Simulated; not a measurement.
Values for one crystal, relaxed and computed with plane-wave PAW PBEsol; other levels are named.

* **Volume per atom**: 16.75 Å³
* **Electronic character**: metallic (no gap)
* **Formation energy from the elements (no fitted shifts)**: 0.26 eV/atom
* **Density of states at the Fermi level**: 1.1 states/eV per atom (mean over ±0.08 eV)

Which of these materials gives this?
(A) AlNi, Cmcm (Al on 4c, Ni on 4c)
(B) MoPd, L1₀ or tetragonal B2
(C) TiNi, Cmcm (Ti on 4c, Ni on 4c)
(D) TaMo, Cmcm (Ta on 4c, Mo on 4c)

D, TaMo, Cmcm (Ta on 4c, Mo on 4c)

The start of the workflow was typed in or built on a structure type; neither database checked (COD, Materials Project) lists it. Whether it is the stable phase at ambient conditions was not checked. The cell was relaxed with PBEsol under the symmetry of its start; whether a distortion lowers the energy is not shown. The run is not spin-polarised. Its formation energy is positive at this level, so the cell may be metastable or incomplete. The references are the lowest solids computed at this level, not always the standard phases. Spin–orbit coupling is left out wherever it is not named.

Potentials: the earlier of the program's two PAW sets. The files were generated under PBE; for other functionals the program regenerates the frozen cores, and for LDA and PBEsol the local potential too.
